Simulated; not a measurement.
SnS:
```
SnS
1.0
   11.41142     0.00000     0.00000
    0.00000     3.95882     0.00000
    0.00000     0.00000     4.52686
Sn S
4 4
Direct
  0.62258   0.25000   0.36112
  0.37742   0.75000   0.63888
  0.87742   0.75000   0.86112
  0.12258   0.25000   0.13888
  0.34801   0.25000   0.01784
  0.65199   0.75000   0.98216
  0.15199   0.75000   0.51784
  0.84801   0.25000   0.48216
```

Relaxed with r²SCAN+D4. Special points in fractions of this cell's reciprocal vectors: Γ (0.000, 0.000, 0.000); X (0.500, 0.000, 0.000); S (0.500, 0.500, 0.000); Y (0.000, 0.500, 0.000); Z (0.000, 0.000, 0.500); U (0.500, 0.000, 0.500); R (0.500, 0.500, 0.500); T (0.000, 0.500, 0.500).

List the band energies nearest the valence-band maximum at these points for r²SCAN+D4 (plane waves, PAW).

In eV from the valence-band maximum; about four levels below and three above (degenerate sets whole), none deeper than 8.9 eV; points with the same levels are listed once.

```json
[
 {"k": "Γ", "below": "-1.98 -1.05 -0.85 -0.37", "above": "1.40 3.01 3.12"},
 {"k": "X", "below": "-2.14 -2.14 -2.14 -2.14 -0.56 -0.56", "above": "2.77 2.77 2.93 2.93"},
 {"k": "S", "below": "-1.19 -1.19 -1.19 -1.19", "above": "1.92 1.92 1.92 1.92"},
 {"k": "Y", "below": "-1.16 -1.16 -0.98 -0.98", "above": "1.68 1.68 1.81 1.81"},
 {"k": "Z", "below": "-0.99 -0.99 -0.05 -0.05", "above": "1.88 1.88 2.37 2.37"},
 {"k": "U", "below": "-0.86 -0.86 -0.05 -0.05", "above": "1.89 1.89 2.34 2.34"},
 {"k": "R", "below": "-1.56 -1.56 -1.56 -1.56", "above": "3.04 3.04 3.04 3.04"},
 {"k": "T", "below": "-2.23 -2.23 -1.31 -1.31", "above": "3.12 3.12 3.25 3.25"}
]
```

Space group Pnma. The r²SCAN+D4 relaxation kept the symmetry of its start; of distortions, only those at the zone centre were tested. Spin–orbit coupling is left out wherever it is not named.

Potentials: the later of the program's two PAW sets.
